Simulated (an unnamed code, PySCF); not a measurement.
A design asks for mean static polarisability 34 to 51 bohr³ (PBE/def2-TZVPD, PySCF); atomisation energy 180 to 250 kcal/mol (CCSD(T)/CBS(def2-TZVPP,def2-QZVPP) + [CCSDT(Q) - CCSD(T)]/def2-SVP, the unnamed code). Which of the computed substances qualify?

This is not unique; one that fits is 

```tsv
substance	mean static polarisability	atomisation energy	conditions
F2Sb (SMILES [F][Sb][F], multiplicity 2)	41.8 bohr³	205.4 kcal/mol	gas phase, geometry B3LYP-D3(BJ)/def2-TZVP; electronic, to ground-state atoms. No spin-orbit coupling
```

Stability and synthesis are not judged here.
